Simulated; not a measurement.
Is this BeRe stable against decomposition?

The calculation used DFT PBE, scalar-relativistic, plane waves, PAW. Settings: cutoff 420 eV, Γ-centred meshes spaced at most about 0.3 Å⁻¹, and about 0.25 Å⁻¹ or finer for metals (2π included), Gaussian smearing. No spin polarisation.

Energies over the elements count from the elements' standard structures at the same level, with no fitted energy shifts.

Temperature and zero-point effects are left out. These runs have no spin–orbit coupling, which can matter for Re.

The competitors are the elements and 2 reference phases of this chemical system (from databases or known types: Be22Re, Be2Re), relaxed at the same level; other known phases may be missing.

The candidate was reached from: random cell.

```
CELL_PARAMETERS angstrom
2.83246 0.00000 0.00000
0.00000 2.83246 0.00000
0.00000 0.00000 2.83246
ATOMIC_POSITIONS crystal
Be 0.50000 0.50000 0.50000
Re 0.00000 0.00000 0.00000
```

The lowest competing mixture at this composition:

```json
{"phase": "Re", "space group": "-", "source": "element", "share of atoms": "0.2500", "ΔE_f (eV/atom)": "-0.0017"}
{"phase": "Be2Re", "space group": "P6_3/mmc (No. 194)", "source": "Materials Project", "share of atoms": "0.7500", "ΔE_f (eV/atom)": "-0.371"}
```

The lowest database cell of Re (-0.0017) lies slightly below the reference, hence the non-zero entry.

**Question.** What are the hull's energy here, the candidate's formation energy and its margin?

**Answer.** The hull lies at -0.279 eV/atom, the weighted sum of the last column. The candidate has 0.172 eV/atom, which is 0.45 eV/atom above it. The candidate matches no cell in the subsets of the Crystallography Open Database and the Materials Project at hand. A phase this far over the hull is unlikely to be made. Shaken at random and relaxed again it fell by 23 meV/atom, so it probably isn't a firm minimum. It has the caesium chloride type.
